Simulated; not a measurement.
Q: Name crystals whose computed values (PBE in a plane-wave PAW code) fall in these windows: gap (eV) 4.9 to 6.0; electron conductivity mass (mₑ) 0.79 to 1.0.

A: 

| crystal | gap (eV) | electron conductivity mass (mₑ) |
|---|---|---|
| CaCl2, Pnnm (Ca on 2a, Cl on 4g) | 5.33 | 0.96 |
| CaCl2, rutile | 5.33 | 0.96 |
Others may fit too.

Standing as an ambient phase not checked: CaCl2, Pnnm (Ca on 2a, Cl on 4g); CaCl2, rutile. All cells were relaxed under the symmetry of their starts (and spin orders); stability against distortions was not tested throughout.

Potentials: the later of the program's two PAW sets.
